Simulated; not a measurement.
A distorted cell of Mg2Si (antifluorite type, space group Fm-3m):

```
CELL_PARAMETERS angstrom
      0.00000     6.36484     6.36484
      3.18242     0.00000     3.18242
      3.18242     3.18242     0.00000
ATOMIC_POSITIONS crystal
  Si 0.00000 0.00000 0.00000
  Si 0.50000 0.00000 0.00000
  Mg 0.12500 0.25000 0.25000
  Mg 0.62500 0.25000 0.25000
  Mg 0.38262 0.76524 0.70428
  Mg 0.87500 0.75000 0.75000
```

Method: PBE (plane waves to 420 eV, PAW, scalar-relativistic). k mesh 7×7×7 (Γ-centred), Fermi-Dirac smearing 0.05 eV. Energies are smeared free energies. Compression counts positive. Mg2Si was relaxed with its symmetry unable to fall.

Problem. Predict the force on every atom, in eV/Å.

Solution. 
| atom | Fx | Fy | Fz |
|---|---|---|---|
| Si1 | -0.060 | 0.030 | 0.060 |
| Si2 | -0.260 | -0.350 | 0.260 |
| Mg3 | -0.039 | -0.098 | 0.039 |
| Mg4 | -0.123 | -0.063 | 0.123 |
| Mg5 | 0.499 | 0.450 | -0.499 |
| Mg6 | -0.017 | 0.030 | 0.017 |

Problem. In it atom 5 sits (-0.097, -0.097, 0.097) Å away from its relaxed site. What is its energy relative to the relaxed cell?

Solution. 66.1 meV/cell.

(A displaced cell: forces are minus the slopes of the energy, force constants its curvatures, and phonons follow from these.)
